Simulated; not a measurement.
Zn₃InGaO₆ in space group R3m (No. 160; Pearson symbol hR11) at seven volumes, the unnamed program at the r²SCAN level (PAW), shape and atoms relaxed at each. One row is withheld.

```tsv
V (Å³/atom)	P (GPa)	gap on the k-mesh (eV)
10.687	19.45	1.82
11.039	11.88	1.73
11.392	5.46	1.65
11.744	0.00	1.56
12.096	?	?
12.448	-8.57	1.39
12.801	-11.90	1.31
```

Problem. Fit the shown pressures and predict the withheld one.

Solution. P = (3/2)B₀(x^(7/2) − x^(5/2))[1 + (3/4)(B′ − 4)(x − 1)] with x = (V₀/V)^(2/3). Least squares on the six rows gives V₀ = 11.744 Å³/atom, B₀ = 167 GPa, B′ = 4.43. At V = 12.096, x = 0.9805 and P = -4.62 GPa. The run itself gave -4.64 GPa.

Problem. Do the same for the gap.

Solution. A parabola in y = ln(V/V₀) gives E_g = 1.56 + (-2.8)y + (-1)y² eV; at y = 0.0295 that is 1.48 eV. The run gave 1.47 eV.

The workflow started from a Materials Project entry (that database holds measured and hypothetical structures alike); the Crystallography Open Database copy checked does not list it. Its standing as an ambient phase is unchecked. Symmetry was held in the r²SCAN relaxation; whether a distortion lowers the energy is not shown. Spin–orbit coupling is left out wherever it is not named.

Potentials: the later of the program's two PAW sets.
